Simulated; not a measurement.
Ba2ClF3 (P-3m1) from a database structure, relaxed with r2SCAN, was run under altered settings. All numbers are computed, without spin polarisation but where a row says otherwise.

```xyz
6
Lattice="4.4383 0.0000 0.0000 -2.2191 3.8437 0.0000 0.0000 0.0000 7.3252" Properties=species:S:1:pos:R:3 pbc="T T T"
Ba    2.2191    1.2812    1.4816
Ba    0.0000    2.5624    5.8436
Cl    0.0000    0.0000    3.6626
F     0.0000    0.0000    0.0000
F     2.2191    1.2812    6.1031
F     0.0000    2.5624    1.2220
```

The base run's other keys:
```yaml
kpoints:
  mp_grid: { grid: [6, 6, 2] }
hamiltonian:
  xc: hse06
scf:
  occupations: { method: fixed }
  n_extra_bands: 5
```

It takes 16 iterations with 2443 plane waves at 420 eV and 14 k points, and leaves a mean stress of +0.48 GPa. The gap over this mesh is 7.435 eV. It ran on 4 threads of Intel(R) Xeon(R) 6975P-C (Granite Rapids), with other jobs on the host.

Outcomes, with energy and stress as changes against the base:
```csv
setting,outcome,ΔF (meV/atom),Δ mean stress (GPa),gap on the mesh (eV),iterations,wall time
"PBE hybrid, exx coeff 0.35, omega 0.1 1/Å",converged,–,-0.5,8.549,17,24 s
"kpoints.mp_grid.shift: [0.5, 0.5, 0.5]","converged, warned",-0.1,0.0,7.897,16,31 s
```
A dash marks a value that wasn't obtained or can't be compared. Stress is positive in compression. Its mean hides that meshes of lower symmetry stress the axes unequally. The base took 21 s. The base's mesh is coarse for a hybrid, so its own values aren't converged.

- PBE hybrid, exx coeff 0.35, omega 0.1 1/Å. That is 35 % exact exchange, screened with ω = 0.1 1/Å, against HSE06's 25 % screened at 0.208 1/Å. The mean stress moves by -0.5 GPa and the gap on the mesh by +1.114 eV (to 8.549). Totals of different functionals aren't comparable. The program warns that on this mesh the truncation of the exchange isn't bounded, so part of the change can be an error of the mesh.
- kpoints.mp_grid.shift: [0.5, 0.5, 0.5]. The free energy moves by -0.1 meV an atom, the mean stress by 0.0 GPa and the gap on the mesh by +0.461 eV (to 7.897). The mesh breaks the crystal's symmetry, so the stress, and any force that symmetry no longer fixes, lose it too. The gap changes mostly because other points are sampled; a mesh that misses a band edge overestimates it. Warned: symmetry narrowed by mesh.

The runs are scalar-relativistic, without spin-orbit coupling.

The stress of a hybrid is loosely converged in these runs.

The meshes of the hybrids are coarse, so their gaps aren't converged to the digits shown.
